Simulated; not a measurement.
PbI2 (space group R-3m)

```
PbI2
1.0
    2.27616     1.31414     7.05574
   -2.27616     1.31414     7.05574
    0.00000    -2.62829     7.05574
Pb I
1 2
Direct
  0.00000   0.00000   0.00000
  0.75613   0.75613   0.75613
  0.24387   0.24387   0.24387
```

The slice is a (0001) plane (indices of the conventional cell) through the point (0.244, 0.244, 0.244) (fractional), spanned by u = [1 0 -1] and v = [-1 2 -1] in vectors of this cell: u (4.55 Å) and v (7.88 Å, at 90° to u). It covers one period; positions are fractions (u, v).

These are PBE-D3(BJ) (plane waves to 420 eV, PAW, scalar-relativistic) values and carry that method's errors. k mesh 9×9×9. Inside the PAW spheres the values are not all-electron values, and peaks at nuclei hang on which shells count as valence. PbI2 was relaxed with its symmetry unable to fall. Spin-orbit coupling is left out, though I and Pb are heavy.

**Question.** Sketch the density of the highest valence band (whole band, smooth part) on this plane as a map.

**Answer.** 
```
|004884200000248840|
|247963100000136974|
|899752100000125799|
|997531000000013579|
|654310000000001345|
|322100000000000122|
|111000000000000011|
|000000000000000000|
|000000000000000000|
|000001122222110000|
|000012345554321000|
|000123578887532100|
|000135898889853100|
|001247974247974210|
|001258940004985210|
|001258830003885210|
|000248840004884200|
|000136974247963100|
|000125799899752100|
|000013579997531000|
|000001345654310000|
|000000122322100000|
|000000011111000000|
|000000000000000000|
|000000000000000000|
|222110000000001122|
|554321000000012345|
|887532100000123578|
|889853100000135898|
|247974210001247974|
|004985210001258940|
|003885210001258830|
```
Scale: ten equal steps from 0.001 (start of '0') to 0.080 (end of '9'), in the order '0123456789'. Values: density of the highest valence band (whole band, smooth part) in e/Å³. The map has 18 points along u (one character each, u = 0 at the left) and 32 along v (v = 0 in the bottom row).
